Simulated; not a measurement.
## Does relaxation matter for the field gradients of KCl with Rb replacing K?

Start: a supercell of KCl (rock salt type, Fm-3m) built from an entry of the Crystallography Open Database (COD), with all atoms left at the host's positions.

Space group Fm-3m (No. 225); a = 18.8788 Å.

| site | Wyckoff | site symmetry | x | y | z |
| --- | --- | --- | --- | --- | --- |
| Rb | 4a | m-3m | 0.0000 | 0.0000 | 0.0000 |
| K2 | 48h | m.m2 | 0.1667 | 0.1667 | 0.0000 |
| K5 | 32f | .3m | 0.3333 | 0.1667 | 0.1667 |
| K15 | 24e | 4m.m | 0.5000 | 0.5000 | 0.3333 |
| Cl28 | 32f | .3m | 0.1667 | 0.1667 | 0.1667 |
| Cl30 | 24e | 4m.m | 0.5000 | 0.5000 | 0.1667 |
| Cl32 | 48i | m.m2 | 0.5000 | 0.3333 | 0.3333 |
| Cl41 | 4b | m-3m | 0.5000 | 0.5000 | 0.5000 |

One atom of each set is listed; the run and its k-mesh use a cell of 54 atoms with edges of 13.35, 13.35, 13.35 Å.

The numbers come from a DFT calculation (PBE, plane waves and PAW, scalar-relativistic, 420 eV cutoff, Γ-centred 2×2×2 k-points, Fermi–Dirac smearing 0.01 eV).

The largest force at the start is 0.19 eV/Å. Relaxing the ions at fixed cell moves them by 0.078 Å at most (atom 30, Cl) and 0.028 Å rms.

```tsv
site	moved (Å)	first shell before	first shell after	V_zz before (10²¹ V/m²)	η before
Rb	0.000	6 Cl at 3.15 Å	6 Cl at 3.22 Å	0.00	–
K2	0.009	6 Cl at 3.15 Å	6 Cl at 3.14–3.15 Å	-0.013	0.97
K15	0.032	6 Cl at 3.15 Å	6 Cl at 3.10–3.14 Å	-0.023	0.00
Cl28	0.001	6 K at 3.15 Å	6 K at 3.15 Å	0.012	0.00
Cl30	0.078	5 K at 3.15 Å, 1 Rb at 3.15 Å	5 K at 3.10–3.15 Å, 1 Rb at 3.22 Å	-0.65	0.00
Cl32	0.004	6 K at 3.15 Å	6 K at 3.14–3.15 Å	-0.006	0.53
```

Question: What are V_zz and η after the relaxation?

Answer: 

```csv
site,V_zz after,η after,change of V_zz
Rb,0.00,–,0.00
K2,0.16,0.84,–
K15,-0.20,0.00,-0.17
Cl28,0.048,0.00,+0.04
Cl30,-0.43,0.00,+0.22
Cl32,-0.15,0.49,-0.15
```

The largest change of V_zz along a kept axis is on Cl30, from -0.65 to -0.43. In per cent, |V_zz| changes by -33 on Cl (all sites that start above 0.5). On K2 the largest principal value lies along another axis in the second run, so the two V_zz can't be compared directly. Other sites with |V_zz| of 0.02 or less aren't listed.

The defect repeats with the cell of 54 atoms, so it feels its images: sites between two images don't show the values beside a lone defect, and zeros or small values of η there can come from the images' arrangement. Without spin–orbit coupling (the program notes it for Rb) the gradients can shift by some per cent, and by up to a factor of two, as the program warns.
Before: The neighbours have not yet relaxed around the defect (largest force 0.19 eV/Å), so a real crystal will differ.
After: The relaxation keeps the site symmetry m-3m of the start, so the impurity can't leave its site; a start off the site could end lower.

Of two timed runs behind this (inputs of 54 atoms), the shorter took 57 s of wall time and the longer 1.7 min, on 4 threads of Arm Neoverse V1. Launch command: `dft run input.yaml --threads 4 --pin off --max-ram 8192MiB --backend cpu --events-out ev --progress --plain --runs-dir out`. The machines were shared with other jobs. The program was a development build.
